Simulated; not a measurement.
**KYTe₂ in the NaFeO2-type structure**

Computed with an electronic-structure code (plane waves, PAW, 420 eV cutoff): PBE, scalar-relativistic, no spin polarisation, 3×3×6 k-mesh, Gaussian smearing of 0.05 eV. The datasets are the program's generated set soft_2.

```xyz
16
Lattice="4.4971 2.5964 16.4899 -4.4971 2.5964 16.4899 0.0000 -2.5964 8.2450" Properties=species:S:1:pos:R:3 pbc="T T T"
K     0.0000    0.0000   12.3674
Y     0.0000    0.0000    0.0000
Te    0.0000    0.0000    6.5274
Te    0.0000    0.0000   18.2075
K    -2.2486    1.2982   20.6124
Y    -2.2486    1.2982    8.2450
Te   -2.2486    1.2982   14.7723
Te   -2.2486    1.2982   26.4525
K     2.2486    1.2982   20.6124
Y     2.2486    1.2982    8.2450
Te    2.2486    1.2982   14.7723
Te    2.2486    1.2982   26.4525
K     0.0000    2.5964   28.8574
Y     0.0000    2.5964   16.4899
Te    0.0000    2.5964   23.0173
Te    0.0000    2.5964   34.6975
```

This is a trial structure made by placing the elements on a prototype's sites, so it needn't be the stable form.

The cell above (space group R-3m at a tolerance of 0.05 Å) comes from a relaxation within its symmetry on a finer mesh. All atoms were then moved at random (spread 0.05 Å) and the cell was relaxed without symmetry.

Q: What does it relax into?

A: It returns: the energy ends within 0.1 meV/atom of the undisturbed cell and space group R-3m is found again (tolerance 0.05 Å). The test covers only distortions that fit this cell.

step (a selection, trial steps included), E − E(end) (meV/atom) and a bar:
```
        1       11.7 ##############################
        2        6.7 #################
        3        0.1 
        4        0.0 
        5        0.0
```

These numbers lack spin–orbit coupling.

Wall times with 16 atoms in the input, where recorded: PBE single point, 31 s; PBE cell relaxation, 11 min. They ran on 2 threads of Arm Neoverse V2. Launch command: `dft run input.yaml --threads 2 --pin off --max-ram 2662MiB --backend cpu --events-out ev --progress --plain --runs-dir out`. The times give a sense of scale, and aren't a controlled comparison. The hosts were shared with other jobs. The program was a development build.
